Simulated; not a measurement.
NiH (rock salt) is sheared across one {100} plane: the third cell vector gains the shift, so faults repeat every 5.5 Å. The cut lies between planes 1.84 Å apart; the cell height is held.

```yaml
crystal:
  lattice:
    - [2.59522, 0.00000, 0.00000]
    - [0.00000, 2.59522, 0.00000]
    - [1.29761, 1.29761, 5.50529]
  atoms:
    - { symbol: Ni, position: [0.00000, 0.00000, 0.83333] }
    - { symbol: Ni, position: [0.33333, 0.33333, 0.16667] }
    - { symbol: Ni, position: [0.66667, 0.66667, 0.50000] }
    - { symbol: H, position: [0.50000, 0.50000, 0.83333] }
    - { symbol: H, position: [0.83333, 0.83333, 0.16667] }
    - { symbol: H, position: [0.16667, 0.16667, 0.50000] }
```

In-plane vectors a = (2.595, 0.000) Å, b = (0.000, 2.595) Å, area 6.74 Å². The shift is s times the vector a (length 2.595 Å), so s = 1 restores the start. The shift is rigid: no atom relaxes. γ = [E(shift) − E(0)] / area.

These are PBEsol (plane waves to 420 eV, PAW, scalar-relativistic) values and carry that method's errors. k mesh 15×15×15 (Γ-centred), Fermi-Dirac smearing 0.05 eV. E is the zero-smearing estimate. With partly filled bands, the k mesh leaves noise in γ, roughly 0.02 J/m² as judged from a few cases. Faults lie only 5.5 Å apart, and holding the cell height and the atoms raises γ above its relaxed value. NiH is run without spin polarisation. NiH was relaxed with its symmetry unable to fall. This structure of NiH comes from the Materials Project and wasn't matched to a measured cell, so whether it has been observed is unchecked. γ is measured from zero shift. The last digit holds for this mesh only.

```tsv
s	γ (J/m²)
0.000	0.00
0.083	0.11
0.167	0.42
0.250	0.87
0.333	withheld
0.417	1.70
0.500	1.84
0.583	1.70
0.667	withheld
0.750	0.87
0.833	0.42
0.917	0.11
```

### Question
Fit a Fourier form (three harmonics of 1 − cos and sin) to the given rows and predict γ at s = 0.333.

### Answer
Least squares on the 10 given rows: γ = (0.919)·[1 − cos(2πs)] + (-0.025)·[1 − cos(4πs)], in J/m²; root-mean-square residual 0.002 J/m². At 0.333 the fit gives 1.34 J/m²; the calculation gives 1.34 J/m², the same to the digits shown. 

(The slope of γ gives the shear force per area between the displaced halves; near zero shift its curvature is an elastic stiffness.)
